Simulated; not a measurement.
SiW3:
```yaml
crystal:
  lattice:
    - [0.00000, 3.09342, 3.09342]
    - [3.09342, 0.00000, 3.09342]
    - [3.09342, 3.09342, 0.00000]
  atoms:
    - { symbol: Si, position: [0.00000, 0.00000, 0.00000] }
    - { symbol: W, position: [0.50000, 0.50000, 0.50000] }
    - { symbol: W, position: [0.25000, 0.25000, 0.25000] }
    - { symbol: W, position: [0.75000, 0.75000, 0.75000] }
```

Relaxed with PBEsol. Special points in fractions of this cell's reciprocal vectors: Γ (0.000, 0.000, 0.000); X (0.500, 0.000, 0.500); U (0.625, 0.250, 0.625); K (0.375, 0.375, 0.750); L (0.500, 0.500, 0.500); W (0.500, 0.250, 0.750).

Question: List the band energies nearest the Fermi level at these points for DFT-PBEsol with PAW potentials.

Answer: In eV from the Fermi level; about four levels below and three above (degenerate sets whole), none deeper than 8.9 eV; points with the same levels are listed once.

| k | below | above |
|---|---|---|
| Γ | -4.94 -4.94 -4.94 -2.22 -2.22 -2.22 | 0.05 1.72 1.72 1.72 |
| X | -2.97 -2.97 -2.77 -1.22 | 0.19 0.19 1.13 |
| U | -1.94 -0.72 -0.67 -0.02 | 0.65 0.94 2.34 |
| L | -1.93 -1.93 -1.44 -0.75 -0.75 | 1.99 1.99 2.52 |
| W | -2.68 -1.51 -1.51 -0.67 | 0.31 1.15 1.29 |

Space group Fm-3m. The cell is a constructed one: a structure type filled with these elements; neither database checked (COD, Materials Project) lists it. Whether it is the stable phase at ambient conditions was not checked. Symmetry was held in the PBEsol relaxation; whether a distortion lowers the energy is not shown. No spin polarisation was allowed. The Fermi level is that of an 11×11×11 k-mesh, 20.55 eV on the program's own scale; on a 17×17×17 mesh it is 20.48 eV, low enough to put the level listed at -0.02 eV at U above it. Levels this close to zero can't be called filled or empty with certainty. Scalar-relativistic: spin–orbit coupling is off unless named, which matters more the heavier the elements.

Potentials: the earlier of the program's two PAW sets. The files were generated under PBE; for other functionals the program regenerates the frozen cores, and for LDA and PBEsol the local potential too.
